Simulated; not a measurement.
Relaxed-ion elastic tensor of SiO2 in space group P4_12_12 (No. 92; Si on 4a, O on 8b) in GPa (Voigt order), the unnamed program at the PBEsol level (PAW); density 2.25 g/cm³, 14.77 Å³ per atom.

```
52.2   3.1  -8.1   0.0   0.0   0.0
 3.1  52.2  -8.1   0.0   0.0   0.0
-8.1  -8.1  43.8   0.0   0.0   0.0
 0.0   0.0   0.0  70.3   0.0   0.0
 0.0   0.0   0.0   0.0  70.3   0.0
 0.0   0.0   0.0   0.0   0.0  26.0
```

Is the crystal mechanically stable?

Yes: the smallest eigenvalue of C is 26.0 GPa.

Work out the Voigt, Reuss and Hill averages.

K_V = 13.6, K_R = 13.1, K_H = 13.3; G_V = 44.1, G_R = 34.9, G_H = 39.5 GPa.

Give Young's modulus, Poisson's ratio, Pugh's ratio and the universal anisotropy index.

E = 9KG/(3K + G) = 59.6 GPa; ν = -0.25; K/G = 0.34 (brittle by the Pugh limit of 1.75); A_U = 5G_V/G_R + K_V/K_R − 6 = 1.34.

Estimate the sound speeds and the Debye temperature.

v_l = √((K + 4G/3)/ρ) = 5410 m/s, v_t = √(G/ρ) = 4190 m/s, mean 4470 m/s; Θ = (h/k)(3n/4πV)^(1/3) v_m = 543 K.

How much does each axis shrink under pressure?

Linear compressibilities β_i = Σ_j S_ij (j = 1 to 3): x 23, y 23, z 31 per TPa.

The cell was relaxed with PBEsol under the symmetry of its start.

Potentials: the earlier of the program's two PAW sets. The files were generated under PBE; for other functionals the program regenerates the frozen cores, and for LDA and PBEsol the local potential too.
